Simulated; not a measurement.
Input:

Input:
```yaml
crystal:
  lattice:
    - [0.0, 3.267701, 3.267701]
    - [3.267701, 0.0, 3.267701]
    - [3.267701, 3.267701, 0.0]
  atoms:
    - { symbol: Ge, position: [0.0, 0.0, 0.0] }
    - { symbol: Mg, position: [0.25, 0.25, 0.25] }
    - { symbol: Mg, position: [0.75, 0.75, 0.75] }
kpoints:
  mp_grid: { grid: [6, 6, 6] }
basis: { xc_grid: 2 }
hamiltonian:
  xc: pbesol
  pseudopotentials: { kind: paw }
scf:
  occupations: { method: gaussian, width: 0.05 }
relax:
  f_tol: 0.02
  max_steps: 150
  cell: {}
output: { eigenvalues: true }
```

Output (shortened):

```
Pseudopotential: Ge, paw, valence charge 14
Pseudopotential: Mg, paw, valence charge 10
Functional definition: PBEsol
Crystal: 3 atoms, lattice volume = 69.784 Å³
Basis set: ecut = 420 eV, 1363 PW (Γ), exchange–correlation on 64×64×64 points (8 copies of the dense FFT grid, shifted against one another)
Bands: 21, of which v1, the nominal top of the filled ones, is band 17 counted from 1 (16 counted from 0)
Symmetry: 48 space group operations
Space group: Fm-3m (ITA 225), of the structure as read, at distance tolerance 4.1e-5 Å
k-points: 16 of 216
SCF iter   1: F=—  HF=-8078.370671 eV  |F-HF|=—  |Δ(HF+E_count)|=         —  Δρ=4.18e-3  dr2=2.90e-2  ethr=1.77e-3  ⟨swp⟩=5.9  Hψ=1476  notcnv=0
preconditioner: auto → none
SCF iter   2: F=—  HF=-8078.362443 eV  |F-HF|=—  |Δ(HF+E_count)|=   8.23e-3  Δρ=1.46e-3  dr2=1.58e-3  ethr=8.54e-5  ⟨swp⟩=2.0  Hψ=586  notcnv=0
SCF iter   3: F=—  HF=-8078.362179 eV  |F-HF|=—  |Δ(HF+E_count)|=   2.64e-4  Δρ=7.29e-4  dr2=3.52e-4  ethr=4.66e-6  ⟨swp⟩=2.1  Hψ=493  notcnv=0
SCF iter   4: F=—  HF=-8078.362196 eV  |F-HF|=—  |Δ(HF+E_count)|=   1.68e-5  Δρ=1.32e-4  dr2=1.32e-5  ethr=1.04e-6  ⟨swp⟩=2.0  Hψ=478  notcnv=0
SCF iter   5: F=—  HF=-8078.362194 eV  |F-HF|=—  |Δ(HF+E_count)|=   2.24e-6  Δρ=2.76e-5  dr2=2.70e-7  ethr=3.88e-8  ⟨swp⟩=2.0  Hψ=474  notcnv=0
SCF iter   6: F=-8078.362194 eV  HF=-8078.362194 eV  |F-HF|=5.09e-9  |Δ(HF+E_count)|=   1.34e-7  Δρ=4.71e-6  dr2=9.50e-9  ethr=2.94e-10  ⟨swp⟩=5.0  Hψ=1358  notcnv=0
SCF 1 converged in 6 iterations: F = -8078.362194 eV  dr2 = 9.50e-9
relax step   1: F+E_penalty+E_count = -8078.36219381 eV  Δ(F+E_penalty+E_count) = +0.000e0 eV  max|allowed force component| = 2.467e-17 eV/Å  Δτ_max = 0.0000 Å  P = -3.629 GPa  Ω = 69.784 Å³  (6 SCF iters, dr2 threshold 1.00e-7 eV, accepted)
Crystal: 3 atoms, lattice volume = 63.801 Å³
Basis set: ecut = 420 eV, 1243 PW (Γ), exchange–correlation on 64×64×64 points (8 copies of the dense FFT grid, shifted against one another)
iter 1 solved again at ethr=1.55e-5 eV; its pass at ethr=3.10e-3 eV (dr2=5.28e-3 eV) is discarded
SCF iter   1: F=—  HF=-8078.428792 eV  |F-HF|=—  |Δ(HF+E_count)|=         —  Δρ=2.47e-3  dr2=5.31e-3  ethr=1.55e-5  ⟨swp⟩=2.0  Hψ=1854  notcnv=0
preconditioner: auto → none
SCF iter   2: F=—  HF=-8078.427659 eV  |F-HF|=—  |Δ(HF+E_count)|=   1.13e-3  Δρ=1.12e-3  dr2=8.62e-4  ethr=1.55e-5  ⟨swp⟩=1.9  Hψ=468  notcnv=0
SCF iter   3: F=—  HF=-8078.427563 eV  |F-HF|=—  |Δ(HF+E_count)|=   9.61e-5  Δρ=1.71e-4  dr2=1.53e-5  ethr=2.53e-6  ⟨swp⟩=1.9  Hψ=464  notcnv=0
SCF iter   4: F=—  HF=-8078.427558 eV  |F-HF|=—  |Δ(HF+E_count)|=   4.96e-6  Δρ=7.19e-5  dr2=2.65e-6  ethr=4.50e-8  ⟨swp⟩=2.0  Hψ=480  notcnv=0
SCF iter   5: F=-8078.427557 eV  HF=-8078.427557 eV  |F-HF|=1.07e-7  |Δ(HF+E_count)|=   5.74e-7  Δρ=1.52e-5  dr2=1.39e-7  ethr=8.82e-10  ⟨swp⟩=3.1  Hψ=1308  notcnv=0
SCF 2 converged in 5 iterations: F = -8078.427557 eV  dr2 = 1.39e-7
relax step   2: F+E_penalty+E_count = -8078.42755693 eV  Δ(F+E_penalty+E_count) = -6.536e-2 eV  max|allowed force component| = 8.635e-17 eV/Å  Δτ_max = 0.0000 Å  P = +0.466 GPa  Ω = 63.801 Å³  energy of the carried Pulay correction = +2.997e-4 eV  (5 SCF …
Crystal: 3 atoms, lattice volume = 64.429 Å³
iter 1 solved again at ethr=2.10e-7 eV; its pass at ethr=3.10e-3 eV (dr2=7.12e-5 eV) is discarded
SCF iter   1: F=—  HF=-8078.428329 eV  |F-HF|=—  |Δ(HF+E_count)|=         —  Δρ=2.75e-4  dr2=6.74e-5  ethr=2.10e-7  ⟨swp⟩=2.9  Hψ=1772  notcnv=0
preconditioner: auto → none
SCF iter   2: F=—  HF=-8078.428312 eV  |F-HF|=—  |Δ(HF+E_count)|=   1.73e-5  Δρ=1.21e-4  dr2=1.09e-5  ethr=1.98e-7  ⟨swp⟩=1.3  Hψ=381  notcnv=0
SCF iter   3: F=-8078.428310 eV  HF=-8078.428310 eV  |F-HF|=1.79e-7  |Δ(HF+E_count)|=   1.59e-6  Δρ=1.83e-5  dr2=1.93e-7  ethr=8.82e-10  ⟨swp⟩=3.6  Hψ=1387  notcnv=0
SCF 3 converged in 3 iterations: F = -8078.428310 eV  dr2 = 1.93e-7
relax step   3: F+E_penalty+E_count = -8078.42831028 eV  Δ(F+E_penalty+E_count) = -7.533e-4 eV  max|allowed force component| = 9.252e-17 eV/Å  Δτ_max = 0.0000 Å  P = -0.061 GPa  Ω = 64.429 Å³  energy of the carried Pulay correction = +2.669e-4 eV  (3 SCF …
Crystal: 3 atoms, lattice volume = 64.356 Å³
iter 1 solved again at ethr=1.41e-9 eV; its pass at ethr=3.10e-3 eV (dr2=4.79e-7 eV) is discarded
SCF iter   1: F=—  HF=-8078.428332 eV  |F-HF|=—  |Δ(HF+E_count)|=         —  Δρ=1.77e-5  dr2=3.47e-7  ethr=1.41e-9  ⟨swp⟩=3.0  Hψ=1811  notcnv=0
preconditioner: auto → none
SCF iter   2: F=—  HF=-8078.428328 eV  |F-HF|=—  |Δ(HF+E_count)|=   3.82e-6  Δρ=8.34e-6  dr2=5.30e-8  ethr=1.02e-9  ⟨swp⟩=2.1  Hψ=495  notcnv=0
SCF iter   3: F=-8078.428328 eV  HF=-8078.428328 eV  |F-HF|=8.14e-9  |Δ(HF+E_count)|=   1.50e-8  Δρ=2.68e-6  dr2=7.79e-9  ethr=2.70e-11  ⟨swp⟩=4.1  Hψ=1092  notcnv=0
SCF 4 converged in 3 iterations: F = -8078.428328 eV  dr2 = 7.79e-9
relax step   4: F+E_penalty+E_count = -8078.42832814 eV  Δ(F+E_penalty+E_count) = -1.786e-5 eV  max|allowed force component| = 1.079e-16 eV/Å  Δτ_max = 0.0000 Å  P = -0.001 GPa  Ω = 64.356 Å³  energy of the carried Pulay correction = +2.707e-4 eV  (3 SCF …
Crystal: 3 atoms, lattice volume = 64.356 Å³
iter 1 solved again at ethr=2.04e-8 eV; its pass at ethr=3.10e-3 eV (dr2=6.93e-6 eV) is discarded
SCF iter   1: F=—  HF=-8078.428019 eV  |F-HF|=—  |Δ(HF+E_count)|=         —  Δρ=2.80e-5  dr2=8.99e-8  ethr=2.04e-8  ⟨swp⟩=3.8  Hψ=2451  notcnv=0
preconditioner: auto → none
SCF iter   2: F=—  HF=-8078.428014 eV  |F-HF|=—  |Δ(HF+E_count)|=   4.63e-6  Δρ=2.38e-5  dr2=1.65e-7  ethr=2.64e-10  ⟨swp⟩=2.8  Hψ=618  notcnv=0
SCF iter   3: F=—  HF=-8078.428014 eV  |F-HF|=—  |Δ(HF+E_count)|=   4.78e-8  Δρ=6.43e-6  dr2=2.00e-8  ethr=2.64e-10  ⟨swp⟩=2.0  Hψ=480  notcnv=0
SCF iter   4: F=—  HF=-8078.428014 eV  |F-HF|=—  |Δ(HF+E_count)|=   2.15e-9  Δρ=1.39e-6  dr2=6.57e-10  ethr=5.87e-11  ⟨swp⟩=2.0  Hψ=480  notcnv=0
SCF iter   5: F=-8078.428014 eV  HF=-8078.428014 eV  |F-HF|=1.00e-11  |Δ(HF+E_count)|=  1.81e-10  Δρ=2.37e-7  dr2=1.75e-11  ethr=1.00e-12  ⟨swp⟩=4.9  Hψ=1596  notcnv=0
SCF 5 converged in 5 iterations: F = -8078.428014 eV  dr2 = 1.75e-11
relax step   5: F+E_penalty+E_count = -8078.42801431 eV  Δ(F+E_penalty+E_count) = +3.138e-4 eV  max|allowed force component| = 7.093e-17 eV/Å  Δτ_max = 0.0000 Å  P = +0.003 GPa  Ω = 64.356 Å³  stress off target by 2.65e-3 GPa  SCF on the basis re-selected at …
basis re-selected at this cell: Δ(F+E_penalty+E_count) = +3.138e-4 eV, ΔP = +0.003 GPa vs the last step
the relaxation is at rest under the 48 symmetry operations that the run kept from its start: a minimum is not shown …
SCF converged after 5 iterations
Stability not checked: this state was not tested for a lower state beside it, because too few of the mixer's solves of this state at the end of the SCF gave a …
Free energy (F): -8078.428014 eV
Harris-Foulkes:  -8078.428014 eV  (|F-HF|=1.00e-11)
Internal energy: -8078.427551 eV  (E = F + TS)
E sigma→0 (E₀):  -8078.427782 eV
Entropy (-TS):   -0.000464 eV (-0.155 meV/atom)
Fermi energy:    6.957234 eV
--- Per-component energies (eV) ---
  E_band       = -847.800332
  E_kinetic    = 263.859304
  E_local      = -5725.736182  (includes V_loc(G=0)·N_el)
  E_nonlocal   = 612.331433
  E_hartree    = 2254.499668
  E_xc         = -132.815384
  E_vxc        = -139.804588  (∫ρ·V_xc dr)
  E_paw        = -2541.737866  (= ΣΔE_a)
  E_vpaw       = -367.449992  (= ΣTr[D̂ρ^β])
  E_aug_tail   = 0.000348  (compensation charges beyond the density's cutoff)
  E_ewald      = -2809.864533
  E_core_change = 1.035661  (= ΣΔE_core)
  E_smearing   = -0.000464  (= −TS)
  E_closure    =  0.000000  (closes the sum)
  Σ components = -8078.428014   (vs F -8078.428014, Δ=0.00e0)
  [band-id]    e_kinetic+e_local+e_nonlocal+2·e_hartree+e_vxc+e_vpaw+e_augmentation_tail = -847.800340   (vs E_band -847.800332, Δ=-8.21e-6)
--- Forces (eV/Å), atoms counted from 1 ---
  atom   1  Ge     0.00000000     0.00000000     0.00000000
  atom   2  Mg     0.00000000     0.00000000     0.00000000
  atom   3  Mg     0.00000000     0.00000000     0.00000000
  max |Σ_I F_I| component: 3.70e-17 eV/Å
--- Stress (GPa, compression-positive) ---
        0.002647       0.000000       0.000000
        0.000000       0.002647       0.000000
        0.000000       0.000000       0.002647
  P = ⅓ Tr σ = 0.0026 GPa (0.026 kbar)
--- Band table (eV; the first three rows and the last of 16) ---
  k-point 0: bands = ["-68.7859", "-68.7828", "-35.7338", "-35.7338", "-35.7338", "-35.7193", "-35.7193", "-35.7193", "-16.7393", "-16.7393", "-16.7393", "-16.7210", "-16.7210", "-2.8791", "6.9210", "6.9210", "6.9210", "7.9580", "9.7558", "9.7558", "9.7558"]
  k-point 1: bands = ["-68.7857", "-68.7830", "-35.7329", "-35.7329", "-35.7329", "-35.7204", "-35.7203", "-35.7203", "-16.7393", "-16.7390", "-16.7390", "-16.7210", "-16.7210", "-2.6480", "4.9883", "6.6680", "6.6680", "8.5493", "10.1636", "10.1636", "10.6984"]
  k-point 2: bands = ["-68.7851", "-68.7836", "-35.7305", "-35.7302", "-35.7302", "-35.7233", "-35.7230", "-35.7230", "-16.7393", "-16.7385", "-16.7385", "-16.7209", "-16.7209", "-2.0536", "2.9582", "6.3178", "6.3178", "8.1353", "9.9536", "9.9536", "11.9668"]
  k-point 15: bands = ["-68.7846", "-68.7841", "-35.7371", "-35.7361", "-35.7312", "-35.7223", "-35.7174", "-35.7167", "-16.7399", "-16.7380", "-16.7371", "-16.7215", "-16.7202", "-1.1338", "2.7532", "3.8464", "4.3136", "8.6046", "9.2432", "11.9182", "12.4093"]
--- Relaxed structure (4 steps of the walk, 4 accepted, 1 SCFs on fresh bases) ---
  F+E_penalty+E_count = -8078.42801431 eV   max|allowed force component| = 7.093e-17 eV/Å   (the final SCF, on the basis selected at the relaxed cell)
  cell:  # Å, volume = 64.3559 Å³
    - [0.0, 3.1806764434976955, 3.1806764434976955]
    - [3.1806764434976955, 0.0, 3.1806764434976955]
    - [3.1806764434976955, 3.1806764434976955, 0.0]
  atoms:
    - { symbol: Ge, position: [0.0, 0.0, 0.0] }
    - { symbol: Mg, position: [0.24999999999999997, 0.24999999999999997, 0.24999999999999997] }
    - { symbol: Mg, position: [0.7499999999999999, 0.7499999999999999, 0.7499999999999999] }
```

Cost: about 6 core-seconds (a rough figure) on shared cores.

Symmetry was held in the PBEsol relaxation. Spin–orbit coupling is left out wherever it is not named.

Potentials: the later of the program's two PAW sets.

The program is a plane-wave DFT code.
